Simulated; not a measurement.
A starting guess for C8H4N6PtZn:

```xyz
20
Lattice="7.2400 0.0000 0.0000 0.0000 7.4671 0.0000 0.0000 0.0000 7.4671" Properties=species:S:1:pos:R:3 pbc="T T T"
Zn     0.0000     0.0000     0.0000
Pt     0.0000     3.7335     3.7335
N      0.0000     1.5061     1.5061
C      0.0000     2.3264     2.3264
N      0.0000     1.5061     5.9609
C      0.0000     2.3264     5.1407
N      0.0000     5.9609     1.5061
C      0.0000     5.1407     2.3264
N      0.0000     5.9609     5.9609
C      0.0000     5.1407     5.1407
N      5.0200     0.0000     0.0000
N      2.2200     0.0000     0.0000
C      4.3200     1.1400     0.0000
H      4.8600     2.0700     0.0000
C      4.3200     6.3270     0.0000
H      4.8600     5.3970     0.0000
C      2.9200     1.1400     0.0000
H      2.3800     2.0700     0.0000
C      2.9200     6.3270     0.0000
H      2.3800     5.3970     0.0000
```

What pressure and largest force component does the unnamed program at the r²SCAN+D4 level (PAW) find here?

-1.3 GPa and 0.60 eV/Å.

Cell and atoms are relaxed under the start's symmetry. What changes?

The volume shrinks by 3.3 % and the energy changes by -4 meV/atom; space group Pmmm. Structure at the end of this relaxation, on a 4×4×4 k-mesh:
```xyz
20
Lattice="7.1225 0.0000 0.0000 0.0000 7.4273 0.0000 0.0000 0.0000 7.3808" Properties=species:S:1:pos:R:3 pbc="T T T"
Zn     0.0000     0.0000     0.0000
Pt     0.0000     3.7137     3.6904
N      0.0000     1.5037     1.4720
C      0.0000     2.3182     2.2954
N      0.0000     1.5037     5.9088
C      0.0000     2.3182     5.0854
N      0.0000     5.9236     1.4720
C      0.0000     5.1091     2.2954
N      0.0000     5.9236     5.9088
C      0.0000     5.1091     5.0854
N      4.9384     0.0000     0.0000
N      2.1841     0.0000     0.0000
C      4.2543     1.1419     0.0000
H      4.8328     2.0568     0.0000
C      4.2543     6.2854     0.0000
H      4.8328     5.3705     0.0000
C      2.8682     1.1419     0.0000
H      2.2897     2.0568     0.0000
C      2.8682     6.2854     0.0000
H      2.2897     5.3705     0.0000
```

A model cell of the Hofmann framework Zn(pyrazine)[Pt(CN)4], built by hand with all pyrazine rings parallel; neither database checked (COD, Materials Project) lists it. Whether it is the stable phase at ambient conditions was not checked. Symmetry was held in the r²SCAN+D4 relaxation; whether a distortion lowers the energy is not shown. The run is not spin-polarised. Scalar-relativistic: spin–orbit coupling is off unless named, which matters more the heavier the elements.

Potentials: the later of the program's two PAW sets.
